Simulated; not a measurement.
TiPbO₃ (cubic perovskite, Pm-3m) under volume change, PBEsol in a plane-wave PAW code, scaled uniformly.

```
V (Å³/atom)  E − E(relaxed) (meV/atom)  P (GPa)
-----------  -------------------------  -------
10.960                             ___      ___
11.321                            28.9    13.54
11.682                             6.8     6.21
12.043                             0.0    -0.01
12.405                             6.1    -5.29
12.766                             ___      ___
13.127                            49.7   -13.57
```

Some entries are withheld; supply them.


- 12.766, E − E(relaxed) (meV/atom): 23.3
- 12.766, P (GPa): -9.77
- 10.960, E − E(relaxed) (meV/atom): 68.9
- 10.960, P (GPa): 22.18

What does a third-order Birch–Murnaghan fit give for V₀, B₀ and B′?

V₀ = 12.04 Å³/atom, B₀ = 191 GPa, B′ = 4.5.

This is a known high-temperature phase of the composition, computed here at zero pressure and temperature. The PBEsol relaxation kept the symmetry of its start. At this level the phase is dynamically unstable (imaginary phonons). No spin polarisation was allowed. Spin–orbit coupling is left out wherever it is not named.

Potentials: the earlier of the program's two PAW sets. The files were generated under PBE; for other functionals the program regenerates the frozen cores, and for LDA and PBEsol the local potential too.
